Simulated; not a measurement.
ZrAl$_{3}$:
Space group I4/mmm (No. 139); a = 3.985 Å, b = 3.985 Å, c = 17.175 Å, α = 90.00°, β = 90.00°, γ = 90.00°

```json
[
 {"atom": "Al", "site": "4c", "symmetry": "mmm.", "x": "0.0000", "y": "0.5000", "z": "0.0000"},
 {"atom": "Al", "site": "4d", "symmetry": "-4m2", "x": "0.0000", "y": "0.5000", "z": "0.2500"},
 {"atom": "Al", "site": "4e", "symmetry": "4mm", "x": "0.0000", "y": "0.0000", "z": "0.3746"},
 {"atom": "Zr", "site": "4e", "symmetry": "4mm", "x": "0.0000", "y": "0.0000", "z": "0.1188"}
]
```
(The calculation used a cell of 8 atoms; values per cell refer to that cell.)

Relaxed at zero pressure with DFT-PBEsol with PAW potentials.

Q: The volume is raised by 9 % and shape and atoms relax at that volume. What pressure results, and how do the axes share the change?

A: -7.8 GPa; a 2.8 %, b 2.8 %, c 3.2 %; the energy rises by 40 meV/atom.

Q: Give the new structure.

A: 
Space group I4/mmm (No. 139); a = 4.096 Å, b = 4.096 Å, c = 17.722 Å, α = 90.00°, β = 90.00°, γ = 90.00°

```
atom  site  symmetry       x       y       z
----  ----  --------  ------  ------  ------
Al      4c      mmm.  0.0000  0.5000  0.0000
Al      4d      -4m2  0.0000  0.5000  0.2500
Al      4e       4mm  0.0000  0.0000  0.3756
Zr      4e       4mm  0.0000  0.0000  0.1184
```

The phase is kept; no other phase was compared at this pressure.

The workflow started from an entry of the Crystallography Open Database (COD). Whether it is the stable phase at ambient conditions was not checked. The PBEsol relaxation kept the symmetry of its start; whether a distortion lowers the energy is not shown. The run is not spin-polarised. Axis ratios of metals converge slowly with the k-mesh, so a and c are less sure than the volume.

Potentials: the later of the program's two PAW sets.
